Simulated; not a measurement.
Polymorphs of Te, each relaxed with r²SCAN+D4 in a plane-wave PAW code:

A: Pm-3m
a = b = c = 3.1743 Å, α = β = γ = 90.00°

| atom | site | symmetry | x | y | z |
|---|---|---|---|---|---|
| Te | 1b | m-3m | 0.5000 | 0.5000 | 0.5000 |

B: trigonal Se type (P3_121)
a = b = 4.5165 Å, c = 5.9252 Å, α = β = 90.00°, γ = 120.00°

| atom | site | symmetry | x | y | z |
|---|---|---|---|---|---|
| Te | 3a | .2. | 0.7392 | 0.7392 | 0.0000 |

Order them by energy per atom at 0 K (lowest first) at the level r²SCAN+D4.

B (+0 meV/atom), A (+70 meV/atom)

Give each one's gap.

A no gap; B 0.40 eV.

Typed or built starts, not in the databases checked: A. Not the usual ambient phase: A. All cells were relaxed under the symmetry of their starts (and spin orders); stability against distortions was not tested throughout. Scalar-relativistic: spin–orbit coupling is off unless named, which matters more the heavier the elements.

Energies hold the estimated change up to a 700 eV cutoff; steps of a few meV lie near the error of the meshes.

Potentials: the earlier of the program's two PAW sets.
